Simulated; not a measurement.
**Profile along the K–O line in K3AuO (anti-perovskite)**

K$_{3}$AuO (anti-perovskite)

```cif
data_AuK3O
_chemical_formula_sum 'K3 Au1 O1'
_space_group_name_H-M_alt 'Pm-3m'
_space_group_IT_number 221
_space_group_name_Hall '-P 4 2 3'
_cell_length_a 5.22439
_cell_length_b 5.22439
_cell_length_c 5.22439
_cell_angle_alpha 90.000
_cell_angle_beta 90.000
_cell_angle_gamma 90.000
loop_
_atom_site_label
_atom_site_type_symbol
_atom_site_symmetry_multiplicity
_atom_site_Wyckoff_symbol
_atom_site_fract_x
_atom_site_fract_y
_atom_site_fract_z
_atom_site_occupancy
K1 K 3 c 0.00000 0.50000 0.50000 1
Au1 Au 1 a 0.00000 0.00000 0.00000 1
O1 O 1 b 0.50000 0.50000 0.50000 1
```

Fields along a shortest K–O line of a {110} plane (2.61 Å), from K to O, interpolated on the slice's grid (step about 0.2 Å). The numbers are results of r2SCAN (plane waves to 500 eV, PAW, scalar-relativistic), not measurements. k mesh 7×7×7. These are valence fields of a PAW run, semicore shells included where kept as valence: close to a nucleus they are smooth pseudo fields. K3AuO is run without spin polarisation and with no Hubbard U. K3AuO was relaxed with its symmetry unable to fall. Spin-orbit coupling is left out, though Au is heavy.

```tsv
distance from K (Å)	valence electron density (e/Å³)	electron localisation function
0.00	4.06	x
0.26	4.16	x
0.52	3.06	0.86
0.78	1.23	0.85
1.04	0.35	0.35
1.30	0.17	0.05
1.57	0.28	0.40
1.83	0.81	0.79
2.09	2.72	0.81
2.35	6.14	x
2.61	7.49	x
```

x: too close to a nucleus for the ELF to mean much.

Density on the K–O line (2.61 Å) at its midpoint: 0.17 e/Å³. ELF at that point: 0.1. Character of the K–O contact (rough rule: ELF there above 0.7 covalent, below 0.2 ionic, polar between): closed-shell (ionic).
